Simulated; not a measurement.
Starting cell, ZrN (rock salt):

```
CELL_PARAMETERS angstrom
      0.00000     4.59474     4.59474
      2.29737     2.29737     4.59474
      2.29737     2.29737     0.00000
ATOMIC_POSITIONS crystal
  N  0.00000 0.00000 0.00000
  N  0.50000 0.00000 0.00000
  Zr 0.00000 0.50000 0.50000
  Zr 0.50000 0.50000 0.50000
```

The atoms are displaced by Q × the pattern below (from a DFPT mode at X = (0.5, 0.5, 0.0), largest move 1; Q in Å), at fixed cell. It is one choice among 2 degenerate patterns. (q is in reciprocal vectors of the primitive cell; the cell shown is doubled to hold the pattern.)

| atom | x | y | z |
|---|---|---|---|
| N1 | 0.000 | -1.000 | 0.000 |
| N2 | 0.000 | 1.000 | 0.000 |
| Zr3 | 0.000 | -0.080 | 0.000 |
| Zr4 | 0.000 | 0.080 | 0.000 |

Method: PBE (plane waves to 420 eV, PAW, scalar-relativistic). k mesh 17×17×17 (Γ-centred), Fermi-Dirac smearing 0.05 eV. Energies are smeared free energies. With partly filled bands, energies and forces of such displacements shift with the k mesh and the smearing. ZrN is run without spin polarisation. ZrN was relaxed with its symmetry unable to fall. The zero of ΔE is the undisplaced structure. The last digit holds for this mesh only.

| Q (Å) | ΔE (meV/cell) |
|---|---|
| -0.1000 | withheld |
| -0.0833 | 83.7 |
| -0.0667 | 53.5 |
| -0.0500 | 30.0 |
| -0.0333 | 13.3 |
| -0.0167 | 3.3 |
| 0.0000 | 0.0 |
| 0.0167 | 3.3 |
| 0.0333 | 13.3 |
| 0.0500 | 30.0 |
| 0.0667 | 53.5 |
| 0.0833 | 83.7 |
| 0.1000 | withheld |

Problem. Fit an even polynomial form (powers 2, 4) to the given rows and predict ΔE at Q = -0.1000.

Solution. Least squares on the 11 given rows: ΔE = (11960)·Q² + (14240)·Q⁴, in meV/cell with Q in Å; root-mean-square residual 0.02 meV/cell. At -0.1000 the fit gives 121.0 meV/cell; the calculation gives 120.7 meV/cell, so the extrapolation is off by 0.3 (+0.2 %). The quadratic term alone would give 119.6 meV/cell.

(For displaced atoms, the force is minus the slope of the energy, and its curvature is a force constant, which sets phonon frequencies.)
